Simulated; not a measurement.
## How the vibrations of NbRu change with volume

All numbers below come from DFT LDA, scalar-relativistic, plane waves, PAW. Plane waves to 420 eV; Γ-centred k mesh 14×14×12; Fermi-Dirac smearing of 0.15 eV. No spin polarisation. Phonons by linear response, acoustic sum rule imposed.

Equilibrium structure at this level:
```cif
data_structure
_symmetry_space_group_name_H-M 'P4/mmm'
_symmetry_Int_Tables_number 123
_cell_length_a 3.0073
_cell_length_b 3.0073
_cell_length_c 3.3626
_cell_angle_alpha 90.000
_cell_angle_beta 90.000
_cell_angle_gamma 90.000
_cell_volume 30.41
loop_
_atom_site_label
_atom_site_type_symbol
_atom_site_symmetry_multiplicity
_atom_site_Wyckoff_symbol
_atom_site_fract_x
_atom_site_fract_y
_atom_site_fract_z
_atom_site_occupancy
Nb1 Nb 1 a 0.00000 0.00000 0.00000 1
Ru1 Ru 1 d 0.50000 0.50000 0.50000 1
```

In a metal, frequencies depend on the k mesh and the smearing, soft modes most.

Cells at 0.98 and 1.02 times the equilibrium volume were relaxed in shape and atoms as far as symmetry leaves them free; γ = −d ln ν / d ln V, modes matched by rank.

Question: Give the optical frequencies at Γ (cm⁻¹) at the three volumes and the mode Grüneisen parameters.

Answer:
```json
{"0.98 V": "158", "V": "146", "1.02 V": "134", "γ": "4.15", "degeneracy": "1"}
{"0.98 V": "170", "V": "159", "1.02 V": "149", "γ": "3.27", "degeneracy": "2"}
```

Question: What pressures hold the two strained cells, and what bulk modulus follows?

Answer: 5.61 GPa at 0.98 V and -5.05 GPa at 1.02 V, so B = −dP/d ln V ≈ 266 GPa.

Wall time of the runs, where recorded: LDA fixed-volume relaxation (2 runs, 2 atoms), 24 to 36 s each; LDA cell relaxation (2 atoms), 36 s; LDA phonon run (3 runs), 96 s to 1.9 min each. They ran on one thread of Arm Neoverse V1 or Arm Neoverse V2. Launch command: `dft run input.yaml --threads 1 --pin off --max-ram 3072MiB --backend cpu --events-out ev --progress --plain --runs-dir out`. Each time covers all that its run computed. The hosts were shared, and the program was a development build.
